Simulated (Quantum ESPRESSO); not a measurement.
# Quadrupole interaction in YSF

```xyz
6
Lattice="3.7730 0.0000 0.0000 0.0000 3.7730 0.0000 0.0000 0.0000 6.8267" Properties=species:S:1:pos:R:3 pbc="T T T"
Y      0.0000     1.8865     1.5512
Y      1.8865     0.0000     5.2754
S      0.0000     1.8865     4.4071
S      1.8865     0.0000     2.4196
F      0.0000     0.0000     0.0000
F      1.8865     1.8865     0.0000
```
Geometry: a computed entry of the Materials Project; it was not checked against measured cells. It is YSF in P4/nmm; whether this form has been observed was not checked. Stability against distortions was not tested. Forces on the atoms reach 0.13 eV/Å at this level. The run has no spin polarisation.

Convention: |Vzz| is the largest principal value, η_Q = (Vxx − Vyy)/Vzz, |C_Q| = |eQVzz/h|. Cores are frozen. Against all-electron runs on small test molecules, this scheme's |Vzz| missed by −3 % on S, −6 to +4 % (−29 % in KF) on F. Y had no test against all-electron runs.

Quadrupole moments taken as inputs (sizes, barn, from the tables of PySCF and pymatgen): ³³S 0.0678.

What do the calculations give at each independent site (field gradients by a PBE PAW density (pw.x of a modified build of Quantum ESPRESSO, JTH datasets) with the all-electron reconstruction of Petrilli and co-workers, 22.5 Ha, k-mesh 6×6×4 through Γ)?


| site | site symmetry | Vzz (10²¹ V/m²) | η_Q | ∣C_Q∣ (MHz) |
|---|---|---|---|---|
| Y (atoms 1, 2) | 4mm | 2.16 | 0.00 | – |
| S (atoms 3, 4) | 4mm | -2.77 | 0.00 | 4.55 (³³S) |
| F (atoms 5, 6) | -4m2 | 1.87 | 0.00 | – |
